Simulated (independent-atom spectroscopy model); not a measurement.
## Photoelectron survey of CdGa₂Te₄

Material: CdGa₂Te₄, density 5.774 g/cm³ (from a cell in the Crystallography Open Database). Peak areas are calculated for a homogeneous solid (computed cross sections, dipole angular factors, TPP-2M paths, tabulated binding energies of the elements, no chemical shifts). The TPP-2M gap parameter is set to 0, which shortens the paths if the solid is an insulator. Listed are full shells bound by more than 14 eV, with kinetic energy above 150 eV and area above 1 % of the strongest (a doublet is listed only if both partners pass the cuts on binding and kinetic energy, and then whole if its stronger partner passes 1 %); Auger lines and the 2s levels of N, O and F are left out, and shallow levels are bands in real solids.

Conditions: photon energy 1486.7 eV, 54.7° between source and analyser.

Peaks as binding energy (eV) (assignment, relative intensity): 18.7 (Ga 3d, 4.4), 40.4 (Te 4d5/2, 17.0), 41.9 (Te 4d3/2, 11.8), 63.9 (Cd 4p, 4.4), 100.0 (Ga 3p3/2, 8.2), 103.3 (Te 4p, 23.9), 103.5 (Ga 3p1/2, 4.3), 109.8 (Cd 4s, 1.3), 159.5 (Ga 3s, 4.3), 169.4 (Te 4s, 6.7), 405.2 (Cd 3d5/2, 18.9), 411.9 (Cd 3d3/2, 13.0), 573.0 (Te 3d5/2, 100.0), 583.4 (Te 3d3/2, 68.6), 618.4 (Cd 3p3/2, 11.7), 652.6 (Cd 3p1/2, 5.6), 772.0 (Cd 3s, 3.7), 820.8 (Te 3p3/2, 46.2), 870.8 (Te 3p1/2, 20.9), 1006.0 (Te 3s, 12.6), 1116.4 (Ga 2p3/2, 31.5), 1143.2 (Ga 2p1/2, 15.5), 1299.0 (Ga 2s, 6.0).

Q: How do the shares of the listed intensity compare with the atomic fractions?

A: Te: 69.9 % of the intensity, 57.1 % of the atoms; Ga: 16.8 % of the intensity, 28.6 % of the atoms; Cd: 13.3 % of the intensity, 14.3 % of the atoms. Subshell cross sections and mean free paths differ from peak to peak.
